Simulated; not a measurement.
The relaxed structure here is a generated cell of Al: the first start was made by placing the elements on the sites of a structure type, and the end was not matched to a known phase here, so it may be hypothetical. Known forms of Al include space group No. 225.

The end point of a relaxation of Al. Method: r2SCAN (plane waves to 500 eV, PAW, scalar-relativistic).

```xyz
2
Lattice="4.5202 0.0000 0.0000 -2.2601 3.9146 0.0000 0.0000 0.0000 2.7330" Properties=species:S:1:pos:R:3 pbc="T T T"
Al     0.0000     2.6097     0.0000
Al     2.2601     1.3049     0.0000
```

Question: Determine the symmetry and give the standard cell with its independent sites.

Answer: Space group P6/mmm (No. 191); a = b = 4.5202 Å, c = 2.7330 Å, α = β = 90.00°, γ = 120.00°

```tsv
atom	site	symmetry	x	y	z
Al	2c	-6m2	0.3333	0.6667	0.0000
```

Question: Give the shortest distances between elements (the closest pairs, up to four, under 3.6 Å).

Answer: Al–Al 2.61 Å.

- Volume per atom = 24.18 Å³
- Band gap = no gap (metallic)
- Density of states at the Fermi level = about 0.26 states/eV/atom (0.05 eV Fermi–Dirac broadening, 12×12×17 k-mesh)

No spin polarisation in the result.

The run could not lose the symmetry of its start: the end is stationary, and may be a saddle point rather than a minimum.
